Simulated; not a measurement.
hypothetical SnSe₂ (rutile)

```
SnSe2
1.0
    6.56372     0.00000     0.00000
    0.00000     6.56372     0.00000
    0.00000     0.00000     4.02544
Sn Se
2 4
Direct
  0.00000   0.00000   0.00000
  0.50000   0.50000   0.50000
  0.30678   0.30678   0.00000
  0.80678   0.19322   0.50000
  0.19322   0.80678   0.50000
  0.69322   0.69322   0.00000
```

The slice is a (010) plane (indices of the conventional cell) through the point (0.000, 0.000, 0.000) (fractional), spanned by u = [001] and v = [100] in vectors of this cell: u (4.03 Å) and v (6.56 Å, at 90° to u). It covers one period; positions are fractions (u, v).

Computed with PBE (plane waves to 420 eV, PAW, scalar-relativistic). k mesh 7×7×12. Near the nuclei the fields are pseudised (PAW); where an atom keeps semicore shells as valence, they peak there. At this level the bands of SnSe2 touch or barely overlap. SnSe2 was placed on the rutile prototype; in this space group it isn't among the measured cells at hand, so it is a hypothetical phase, unless it forms under other conditions; the measured ambient cells at hand have space group No. 164. SnSe2 was relaxed with its symmetry unable to fall.

Problem. Predict the map of the electrostatic potential energy of an electron, from the cell's mean on the slice.

Solution. 
```tsv
v \ u	0.00	0.18	0.35	0.53	0.71	0.88
0.86	x	<-2.0	1.5	1.3	0.6	<-2.0
0.71	4.1	4.5	4.4	3.9	4.6	4.3
0.57	6.0	6.0	6.1	6.1	6.1	6.0
0.43	6.0	6.0	6.1	6.1	6.1	6.0
0.29	4.1	4.5	4.4	3.9	4.6	4.3
0.14	x	<-2.0	1.5	1.3	0.6	<-2.0
0.00	x	x	-0.4	2.5	<-2.0	x
```

Values: electrostatic potential energy of an electron, from the cell's mean, in eV. Points within 1 Å of a nucleus are blanked (x), as the pseudised field means little there. Values under -2 eV are set to -2. The zero, the cell's mean, hangs on the PAW cores.
